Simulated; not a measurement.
BaTiO3:
```yaml
crystal:
  lattice:
    - [3.95535, 0.00000, 0.00000]
    - [0.00000, 3.95535, 0.00000]
    - [0.00000, 0.00000, 4.04455]
  atoms:
    - { symbol: Ti, position: [0.50000, 0.50000, 0.44701] }
    - { symbol: Ba, position: [0.00000, 0.00000, 0.93175] }
    - { symbol: O, position: [0.50000, 0.50000, 0.90192] }
    - { symbol: O, position: [0.50000, 0.00000, 0.41266] }
    - { symbol: O, position: [0.00000, 0.50000, 0.41266] }
```

x, y and z are the axes in which the lattice vectors are written.

Question: Give the high-frequency dielectric tensor and the Born effective charge tensors of the independent atoms from DFPT, plane-wave PAW PBEsol.

Answer: 
ε∞:
```
6.44  0.00  0.00
0.00  6.44  0.00
0.00  0.00  5.73
```
Z* of atom 1 (Ti), rows: field, columns: displacement, in e:
```
7.02  0.00  0.00
0.00  7.02  0.00
0.00  0.00  5.74
```
Z* of atom 2 (Ba), rows: field, columns: displacement, in e:
```
2.76  0.00  0.00
0.00  2.76  0.00
0.00  0.00  2.86
```
Z* of atom 3 (O), rows: field, columns: displacement, in e:
```
-2.03   0.00   0.00
 0.00  -2.03   0.00
 0.00   0.00  -4.67
```
Z* of atom 4 (O), rows: field, columns: displacement, in e:
```
-2.14   0.00   0.00
 0.00  -5.61   0.00
 0.00   0.00  -1.97
```

Born charges measure polarisation by displacement and can exceed the formal ionic charges by far.

Space group P4mm. Symmetry was held in the PBEsol relaxation. No spin polarisation was allowed. Spin–orbit coupling is left out wherever it is not named.

Potentials: the later of the program's two PAW sets.
